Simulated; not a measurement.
Cells of Hf2Ge relaxed with r2SCAN (plane waves to 500 eV, PAW, scalar-relativistic), each with a space-group label. One label is wrong.

**A**, labelled P4mm (No. 99)
```yaml
crystal:
  lattice:
    - [3.59648, 0.00000, 0.00000]
    - [0.00000, 3.59648, 0.00000]
    - [0.00000, 0.00000, 5.33943]
  atoms:
    - { symbol: Ge, position: [0.50000, 0.50000, 0.38176] }
    - { symbol: Hf, position: [0.00000, 0.00000, 0.52904] }
    - { symbol: Hf, position: [0.50000, 0.50000, 0.88729] }
```

**B**, labelled P2/m (No. 10)
```
CELL_PARAMETERS angstrom
      0.00000     3.17159     3.17159
      3.17159     0.00000     3.17159
      3.17159     3.17159     0.00000
ATOMIC_POSITIONS crystal
  Ge 0.00000 0.00000 0.00000
  Hf 0.25000 0.25000 0.25000
  Hf 0.75000 0.75000 0.75000
```

**C**, labelled P4/mmm (No. 123)
```xyz
3
Lattice="3.6686 0.0000 0.0000 0.0000 3.6686 0.0000 0.0000 0.0000 5.1102" Properties=species:S:1:pos:R:3 pbc="T T T"
Ge     0.0000     0.0000     0.0000
Hf     1.8343     1.8343     0.0000
Hf     0.0000     0.0000     2.5551
```

**Question.** Which label is wrong, and what should it be (tolerance 0.01 Å)?

**Answer.** B: its symmetry is Fm-3m (No. 225), cF12, anti-fluorite type; a = b = c = 6.343 Å, α = β = γ = 90.00°.

Each run could gain symmetry but not lose that of its start, so entries can be saddle points. All of these are generated cells (placed on structure types, drawn at random, substituted or restacked) that were not matched to a known phase here.

No spin polarisation in the result.
